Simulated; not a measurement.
AlP:
```xyz
2
Lattice="0.0000 2.7375 2.7375 2.7375 0.0000 2.7375 2.7375 2.7375 0.0000" Properties=species:S:1:pos:R:3 pbc="T T T"
Al     0.0000     0.0000     0.0000
P      1.3688     1.3688     1.3688
```

Relaxed with HSE06. Special points in fractions of this cell's reciprocal vectors: Γ (0.000, 0.000, 0.000); X (0.500, 0.000, 0.500); U (0.625, 0.250, 0.625); K (0.375, 0.375, 0.750); L (0.500, 0.500, 0.500); W (0.500, 0.250, 0.750).

Question: List the band energies nearest the valence-band maximum at these points for HSE06 in a plane-wave PAW code.

Answer: In eV from the valence-band maximum; about four levels below and three above (degenerate sets whole), none deeper than 8.9 eV; points with the same levels are listed once.

| k | below | above |
|---|---|---|
| Γ | 0.00 0.00 0.00 | 4.17 5.50 5.50 5.50 |
| X | -5.81 -2.29 -2.29 | 2.28 3.24 12.39 12.39 |
| U | -5.49 -3.69 -1.88 | 3.20 6.03 9.62 |
| L | -6.04 -0.83 -0.83 | 3.64 5.75 5.75 |
| W | -5.37 -3.43 -3.01 | 5.14 7.00 7.07 |

Space group F-43m (zinc blende). The cell was relaxed with HSE06 under the symmetry of its start. The hybrid was solved on a coarse mesh, the path and, where they were found, the r²SCAN edge points; its band edges are the extreme levels among these.

Potentials: the earlier of the program's two PAW sets.
